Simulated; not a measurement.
TiAl:
```yaml
crystal:
  lattice:
    - [1.42529, 0.82289, 4.63588]
    - [-1.42529, 0.82289, 4.63588]
    - [0.00000, -1.64579, 4.63588]
  atoms:
    - { symbol: Al, position: [0.00000, 0.00000, 0.00000] }
    - { symbol: Ti, position: [0.50000, 0.50000, 0.50000] }
```

Relaxed with PBEsol. Special points in fractions of this cell's reciprocal vectors: Γ (0.000, 0.000, 0.000); T (0.500, 0.500, 0.500); H2 (0.812, 0.188, 0.500); H0 (0.500, -0.188, 0.188); L (0.500, 0.000, 0.000); S0 (0.344, -0.344, 0.000); S2 (0.656, 0.000, 0.344); F (0.500, 0.000, 0.500).

Question: List the band energies nearest the Fermi level at these points for PBEsol in a plane-wave PAW code.

Answer: In eV from the Fermi level; about four levels below and three above (degenerate sets whole), none deeper than 8.9 eV; points with the same levels are listed once.

```tsv
k	below	above
Γ	-2.46 -2.01	1.19 1.19 2.65 2.65
T	-8.32 -5.49 -0.60	1.19 1.19 2.71 2.71
H2	-2.66 -1.73 -1.57 -0.64	0.36 1.03 3.34
L	-3.96 -2.84 -2.11 -0.62	1.80 2.91 3.77
S0	-2.39 -1.84 -1.70 -0.66	0.17 1.27 2.98
F	-3.93 -2.90 -1.77	0.13 0.65 2.02
```

Space group R-3m. A made-up cell: these elements were put on the sites of a structure type; neither database checked (COD, Materials Project) lists it. It is not the phase usual at ambient conditions (space group No. 123). Symmetry was held in the PBEsol relaxation. At this level the phase is mechanically unstable. No spin polarisation was allowed.

Potentials: the later of the program's two PAW sets.
